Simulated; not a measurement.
A starting guess for TiO2:

```xyz
24
Lattice="5.1380 0.0000 0.0000 0.0000 9.1740 0.0000 0.0000 0.0000 5.4490" Properties=species:S:1:pos:R:3 pbc="T T T"
Ti     0.7049     1.1825     4.9194
Ti     3.2739     3.4045     0.5296
Ti     4.4331     5.7695     3.2541
Ti     1.8641     7.9915     2.1949
Ti     4.4331     7.9915     0.5296
Ti     1.8641     5.7695     4.9194
Ti     0.7049     3.4045     2.1949
Ti     3.2739     1.1825     3.2541
O      4.1952     0.0872     4.6366
O      1.6262     4.4998     0.8124
O      0.9428     4.6742     3.5369
O      3.5118     9.0868     1.9121
O      0.9428     9.0868     0.8124
O      3.5118     4.6742     4.6366
O      4.1952     4.4998     1.9121
O      1.6262     0.0872     3.5369
O      2.3809     2.1229     4.8442
O      4.9499     2.4641     0.6048
O      2.7571     6.7099     3.3293
O      0.1881     7.0511     2.1197
O      2.7571     7.0511     0.6048
O      0.1881     6.7099     4.8442
O      2.3809     2.4641     2.1197
O      4.9499     2.1229     3.3293
```

Task: What pressure and largest force component does PBE in a plane-wave PAW code find here?

Result: 5.1 GPa and 0.08 eV/Å.

Task: Cell and atoms are relaxed under the start's symmetry. What changes?

Result: The volume grows by 2.6 % and the energy changes by -5 meV/atom; space group Pbca. Structure at the end of this first relaxation, on a coarse k-mesh:
```xyz
24
Lattice="5.1700 0.0000 0.0000 0.0000 9.2586 0.0000 0.0000 0.0000 5.5038" Properties=species:S:1:pos:R:3 pbc="T T T"
Ti     0.7119     1.1943     4.9990
Ti     3.2969     3.4350     0.5048
Ti     4.4581     5.8236     3.2567
Ti     1.8731     8.0643     2.2471
Ti     4.4581     8.0643     0.5048
Ti     1.8731     5.8236     4.9990
Ti     0.7119     3.4350     2.2471
Ti     3.2969     1.1943     3.2567
O      4.2236     0.0946     4.6877
O      1.6386     4.5348     0.8161
O      0.9464     4.7239     3.5680
O      3.5314     9.1641     1.9358
O      0.9464     9.1641     0.8161
O      3.5314     4.7239     4.6877
O      4.2236     4.5348     1.9358
O      1.6386     0.0946     3.5680
O      2.3987     2.1278     4.9077
O      4.9837     2.5015     0.5961
O      2.7713     6.7571     3.3480
O      0.1863     7.1308     2.1558
O      2.7713     7.1308     0.5961
O      0.1863     6.7571     4.9077
O      2.3987     2.5015     2.1558
O      4.9837     2.1278     3.3480
```

The PBE relaxation kept the symmetry of its start. The run is not spin-polarised.

Potentials: the later of the program's two PAW sets.
